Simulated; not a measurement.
VClO: relaxation

Run with:

```bash
dft run input.yaml --threads 2 --pin off --max-ram 4096MiB --backend cpu --events-out ev --progress --plain --runs-dir out
```

The input file (plane waves):

```yaml
crystal:
  lattice:
    - [3.771875, -0.055516, 0.011848]
    - [-0.048466, 3.300938, -0.023814]
    - [0.024792, -0.057082, 8.012276]
  atoms:
    - { symbol: V, position: [0.026103, 0.479448, 0.126371] }
    - { symbol: V, position: [0.487294, 0.980292, 0.894362] }
    - { symbol: Cl, position: [0.9803, 0.047292, 0.32737] }
    - { symbol: Cl, position: [0.471966, 0.511051, 0.688614] }
    - { symbol: O, position: [0.989099, 0.008111, 0.937091] }
    - { symbol: O, position: [0.526161, 0.475255, 0.055372] }
kpoints:
  mp_grid: { grid: [5, 6, 3], shift: [0.5, 0.5, 0.0] }
magnetization:
  spin_polarized: true
scf:
  occupations: { method: fermi_dirac }
  lower_state_search: "off"
hamiltonian:
  pseudopotentials: { kind: paw }
  xc: pbe
  hubbard:
    projectors: all-electron-ortho-atomic
    sites: [{ species: V, l: d, u_eff: 1.19 }]
basis:
  ecutwfc: 420
  fft_grid_basis: typed
relax:
  max_steps: 80
  cell: { p_target: 0.0 }
output:
  forces: true
  stress: true
  eigenvalues: true
  populations: true
  elf: true
  write_potential: true
  volumetric_format: npy
  dos:
    e_range: [-12, 8]
    de: 0.05
    projected: { site_lists: { Cl: [Cl], O: [O], V: [V] } }
  write_density: true
  bader: false
checkpoint:
  read: saved_state
```

Origin of the cell: a strained cell with displaced atoms, so it need not be a known compound.

The smearing width isn't typed, so it takes its default of 0.1 eV.

The saved state is a converged single point of the same cell, with its larger moments on V1 up, V2 up.

Steps («new basis» is an SCF on plane waves selected anew at the same cell):

```tsv
step	ΔF (meV/atom)	max force component (eV/Å)	P (GPa)	volume (Å³)	SCF iterations	step was
1	0.0	1.466	4.51	99.73	10	accepted
2	-57.8	0.860	1.00	105.72	30	accepted
3	-84.0	0.252	-0.38	107.31	24	accepted
4	-83.5	0.330	0.93	105.76	11	rejected
5	-84.7	0.021	-0.03	106.64	21	accepted
6	-84.7	0.019	-0.04	106.64	10	rejected
7	-84.8	0.014	0.06	106.64	18	accepted
8	-84.8	0.006	0.03	106.63	10	accepted
9	-84.8	0.002	-0.01	106.65	9	accepted
10	-88.0	0.002	0.28	106.65	11	new basis
11	-88.1	0.014	0.09	108.16	8	accepted
12	-87.8	0.031	0.11	110.14	12	accepted
13	-87.8	0.007	0.04	110.29	12	accepted
14	-87.8	0.003	-0.01	110.36	17	accepted
15	-87.8	0.007	0.00	110.36	14	accepted
16	-89.1	0.006	0.04	110.36	12	new basis
17	-88.9	0.013	0.04	111.56	12	accepted
18	-88.8	0.004	-0.01	112.10	12	accepted
19	-88.8	0.004	0.00	112.33	14	accepted
20	-89.3	0.004	0.01	112.33	9	new basis
21	-89.1	0.010	0.03	113.14	14	accepted
22	-89.1	0.009	0.03	113.15	8	accepted
23	-89.4	0.009	0.03	113.15	11	new basis
```

Step 1, with forces in eV/Å:

```xyz
6
Lattice="3.772 -0.056 0.012 -0.048 3.301 -0.024 0.025 -0.057 8.012" Properties=species:S:1:pos:R:3:forces:R:3 pbc="T T T" step=1
V     0.078    1.574    1.001   -0.308    1.344   -1.466
V     1.813    3.158    7.148    0.157    0.647    0.216
Cl    3.703    0.083    2.633    0.093   -1.363    1.068
Cl    1.772    1.621    5.511    0.111   -0.617   -0.731
O     3.754   -0.082    7.520    0.704   -0.429    0.906
O     1.963    1.536    0.439   -0.757    0.419    0.006
```

Step 2, with forces in eV/Å:

```xyz
6
Lattice="3.783 -0.006 -0.024 -0.003 3.387 -0.023 -0.053 -0.055 8.251" Properties=species:S:1:pos:R:3:forces:R:3 pbc="T T T" step=2
V     0.007    1.620    0.976   -0.080    0.860   -0.746
V     1.831    3.316    7.375    0.040    0.286   -0.198
Cl    3.707    0.054    2.587    0.083   -0.613    0.448
Cl    1.824    1.704    5.724    0.007   -0.379   -0.335
O     3.737   -0.058    7.794   -0.112   -0.246    0.788
O     1.891    1.653    0.397    0.061    0.092    0.043
```

Step 3, with forces in eV/Å:

```xyz
6
Lattice="3.790 -0.005 0.005 -0.004 3.363 -0.009 0.010 -0.020 8.420" Properties=species:S:1:pos:R:3:forces:R:3 pbc="T T T" step=3
V    -0.018    1.691    0.968    0.013   -0.010   -0.157
V     1.888    3.333    7.518    0.004    0.047    0.252
Cl    3.785    0.021    2.665   -0.011   -0.015    0.085
Cl    1.892    1.654    5.839   -0.001   -0.007   -0.093
O     3.786   -0.034    8.121    0.003   -0.018   -0.075
O     1.879    1.667    0.391   -0.009    0.003   -0.012
```

Step 5, with forces in eV/Å:

```xyz
6
Lattice="3.781 -0.004 0.005 -0.002 3.355 -0.012 0.008 -0.027 8.406" Properties=species:S:1:pos:R:3:forces:R:3 pbc="T T T" step=5
V    -0.015    1.683    0.964    0.005    0.021   -0.017
V     1.885    3.325    7.508    0.001    0.008    0.013
Cl    3.769    0.019    2.672   -0.002   -0.014   -0.004
Cl    1.887    1.649    5.817    0.000    0.000    0.002
O     3.777   -0.043    8.098    0.006   -0.009    0.009
O     1.878    1.665    0.390   -0.010   -0.006   -0.003
```

Step 10, with forces in eV/Å:

```xyz
6
Lattice="3.783 -0.004 0.004 -0.002 3.355 -0.013 0.007 -0.029 8.402" Properties=species:S:1:pos:R:3:forces:R:3 pbc="T T T" step=10
V    -0.014    1.684    0.961    0.000    0.002    0.001
V     1.885    3.324    7.505    0.000   -0.001    0.000
Cl    3.768    0.018    2.669    0.000   -0.002   -0.002
Cl    1.888    1.649    5.814    0.000    0.001    0.001
O     3.779   -0.048    8.094   -0.002    0.000    0.001
O     1.878    1.664    0.390    0.001    0.000   -0.002
```

Step 12, with forces in eV/Å:

```xyz
6
Lattice="3.782 0.000 0.003 0.001 3.356 -0.009 0.005 -0.016 8.679" Properties=species:S:1:pos:R:3:forces:R:3 pbc="T T T" step=12
V    -0.013    1.683    0.965    0.003    0.004    0.030
V     1.886    3.341    7.787    0.000    0.000   -0.031
Cl    3.771    0.020    2.673   -0.004   -0.006   -0.003
Cl    1.886    1.668    6.090    0.001   -0.003    0.012
O     3.776   -0.031    8.372   -0.015    0.004    0.002
O     1.878    1.665    0.393    0.016    0.001   -0.009
```

Step 23, with forces in eV/Å:

```xyz
6
Lattice="3.782 -0.001 0.002 0.000 3.356 -0.006 0.001 -0.008 8.914" Properties=species:S:1:pos:R:3:forces:R:3 pbc="T T T" step=23
V    -0.012    1.683    0.969    0.003    0.001    0.006
V     1.881    3.349    8.024   -0.003    0.001   -0.004
Cl    3.770    0.015    2.676   -0.001    0.000   -0.005
Cl    1.880    1.676    6.326    0.001    0.000   -0.003
O     3.771   -0.021    8.608    0.009   -0.002    0.005
O     1.880    1.667    0.392   -0.008    0.000    0.001
```

```
Free energy lowered by                                  : 89.4 meV/atom
Volume change                                           : 13.45 %
Final pressure                                          : 0.03 GPa
Relaxation steps listed                                 : 23
Site moments at the end (small spheres, which read low) : V1 +1.5, V2 +1.5 μB
Total moment                                            : 4.00 μB
```

Caveats: no dispersion correction, so spacings can come out too large where layers or molecules are weakly bound; the k mesh is coarse if the cell is a metal; the magnetic state was chosen at the start cell and may not be the lowest after relaxing.

Time: 21 min on 2 threads of Arm Neoverse N1 (shared host), peak memory 0.64 GiB, from a saved density.
